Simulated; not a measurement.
Starting cell, Mg2Si (antifluorite type, space group Fm-3m):

```xyz
3
Lattice="0.0000 3.1630 3.1630 3.1630 0.0000 3.1630 3.1630 3.1630 0.0000" Properties=species:S:1:pos:R:3 pbc="T T T"
Si     0.0000     0.0000     0.0000
Mg     1.5815     1.5815     1.5815
Mg     4.7445     4.7445     4.7445
```

In this cell atom 2 (Mg, nearest neighbour Si at 2.739 Å; its periodic images, 4.5 Å or more away, move with it) is moved by s along Cartesian [110], unit vector (0.707, 0.707, 0.000); all other atoms and the cell stay fixed.

These are PBEsol (plane waves to 420 eV, PAW, scalar-relativistic) values and carry that method's errors. k mesh 7×7×7 (Γ-centred), Fermi-Dirac smearing 0.05 eV. E stands for the smeared free energy. As the smearing reaches across the gap at some points, energies and forces of such displacements shift with the k mesh and the smearing. Mg2Si was relaxed with its symmetry unable to fall. The zero of ΔE is the undisplaced structure. The last digit holds for this mesh only.

```tsv
s (Å)	ΔE (meV/cell)
-0.550	702.3
-0.440	436.8
-0.330	240.2
-0.220	withheld
-0.110	26.0
0.000	0.0
0.110	26.0
0.220	withheld
0.330	240.2
0.440	436.8
0.550	702.3
```

Task: Fit an even polynomial form (powers 2, 4) to the given rows and predict ΔE at s = 0.220.

Result: Least squares on the 9 given rows: ΔE = (2140)·s² + (599.8)·s⁴, in meV/cell with s in Å; root-mean-square residual 0.04 meV/cell. At 0.220 the fit gives 105.0 meV/cell; the calculation gives 105.0 meV/cell, the same to the digits shown. The quadratic term alone would give 103.6 meV/cell.

(A displaced cell: forces are minus the slopes of the energy, force constants its curvatures, and phonons follow from these.)
